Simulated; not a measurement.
A starting guess for AlNi:

```xyz
2
Lattice="2.9550 0.0000 0.0000 0.0000 2.9550 0.0000 0.0000 0.0000 2.9550" Properties=species:S:1:pos:R:3 pbc="T T T"
Al     0.0000     0.0000     0.0000
Ni     1.4775     1.4775     1.4775
```
Starting moments (μB, in the order of the atoms Al Ni): 0.0 2.0.

Q: What pressure does PBE in a plane-wave PAW code find here?

A: -8.6 GPa.

Q: Cell and atoms are relaxed under the start's symmetry. What changes?

A: The volume shrinks by 6.0 % and the energy changes by -22 meV/atom; space group Pm-3m. Structure at the end of this first relaxation, on an 11×11×11 k-mesh:
```xyz
2
Lattice="2.8944 0.0000 0.0000 0.0000 2.8944 0.0000 0.0000 0.0000 2.8944" Properties=species:S:1:pos:R:3 pbc="T T T"
Al     0.0000     0.0000     0.0000
Ni     1.4472     1.4472     1.4472
```

Symmetry was held in the PBE relaxation. The workflow began spin-polarised and lost its moments.

Potentials: the later of the program's two PAW sets.
